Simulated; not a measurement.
How the vibrations of ScSi2 change with volume

The calculation used DFT PBE, scalar-relativistic, plane waves, PAW. Plane waves to 420 eV; Γ-centred k mesh 12×12×12; Fermi-Dirac smearing of 0.15 eV. No spin polarisation. Phonons by linear response, acoustic sum rule imposed.

The cell, relaxed at this level:
```xyz
3
Lattice="4.0312 0.0000 0.0000 -2.0156 3.4911 0.0000 0.0000 0.0000 3.6248" Properties=species:S:1:pos:R:3 pbc="T T T"
Sc    0.0000    0.0000    0.0000
Si    0.0000    2.3274    1.8124
Si    2.0156    1.1637    1.8124
```

In a metal, frequencies depend on the k mesh and the smearing, soft modes most.

Cells at 0.98 and 1.02 times the equilibrium volume were relaxed in shape and atoms as far as symmetry leaves them free; γ = −d ln ν / d ln V, modes matched by rank.

Q: Give the optical frequencies at Γ (cm⁻¹) at the three volumes and the mode Grüneisen parameters.

A:
| 0.98 V | V | 1.02 V | γ | degeneracy |
| --- | --- | --- | --- | --- |
| 135 | 129 | 123 | 2.27 | 1 |
| 192 | 181 | 170 | 2.99 | 2 |
| 283 | 274 | 266 | 1.54 | 1 |
| 450 | 437 | 426 | 1.38 | 2 |

Q: What pressures hold the two strained cells, and what bulk modulus follows?

A: 1.85 GPa at 0.98 V and -1.66 GPa at 1.02 V, so B = −dP/d ln V ≈ 88 GPa.

Wall time of the runs, where recorded: PBE fixed-volume relaxation (2 runs, 3 atoms), 13 to 14 s each; PBE cell relaxation (3 atoms), 19 s; PBE phonon run (3 runs), 47 to 54 s each. They ran on one thread (processor not recorded). Each time covers all that its run computed. The program was a development build.
